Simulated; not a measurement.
InGaAs2:
```xyz
4
Lattice="2.0762 1.1987 6.8069 -2.0762 1.1987 6.8069 0.0000 -2.3974 6.8069" Properties=species:S:1:pos:R:3 pbc="T T T"
In     0.0000     0.0000    12.7492
Ga     0.0000     0.0000     2.5528
As     0.0000     0.0000     0.1077
As     0.0000     0.0000    10.1159
```

Relaxed with PBEsol. Special points in fractions of this cell's reciprocal vectors: Γ (0.000, 0.000, 0.000); T (0.500, 0.500, 0.500); H2 (0.813, 0.187, 0.500); H0 (0.500, -0.187, 0.187); L (0.500, 0.000, 0.000); S0 (0.344, -0.344, 0.000); S2 (0.656, 0.000, 0.344); F (0.500, 0.000, 0.500).

Task: List the band energies nearest the Fermi level at these points for DFT-PBEsol with spin–orbit coupling with PAW potentials.

Result: In eV from the Fermi level; about four levels below and three above (degenerate sets whole), none deeper than 8.9 eV; points with the same levels are listed once.

```json
[
 {"k": "Γ", "below": "-0.36 -0.36 -0.09 -0.09", "above": "0.01 0.01 0.88 0.88"},
 {"k": "T", "below": "-0.65 -0.65 -0.39 -0.39", "above": "0.44 0.44 1.64 1.64"},
 {"k": "H2", "below": "-2.28 -2.25 -2.07 -2.04", "above": "2.12 2.15 2.24"},
 {"k": "L", "below": "-2.31 -2.31 -1.78 -1.78", "above": "1.56 1.56 2.39 2.39"},
 {"k": "S0", "below": "-2.37 -2.37 -2.04 -2.02", "above": "1.90 1.91 3.01"},
 {"k": "F", "below": "-1.35 -1.35 -1.09 -1.09", "above": "0.57 0.57 1.23 1.23"}
]
```

Space group R3m. The workflow started from a Materials Project entry (that database holds measured and hypothetical structures alike); the Crystallography Open Database copy checked does not list it. With In and Ga taken as one species the cell has the higher symmetry F-43m, so it may be an ordered model of a mixed-site phase. Whether it is the stable phase at ambient conditions was not checked. The PBEsol relaxation kept the symmetry of its start; its stability against distortions is not shown here. PBEsol leaves almost no gap here; semilocal functionals underestimate gaps, and InGaAs alloys are in fact semiconductors. With so small a gap, the Fermi level is unsure by some 0.05 eV on such meshes.

Potentials: the later of the program's two PAW sets.
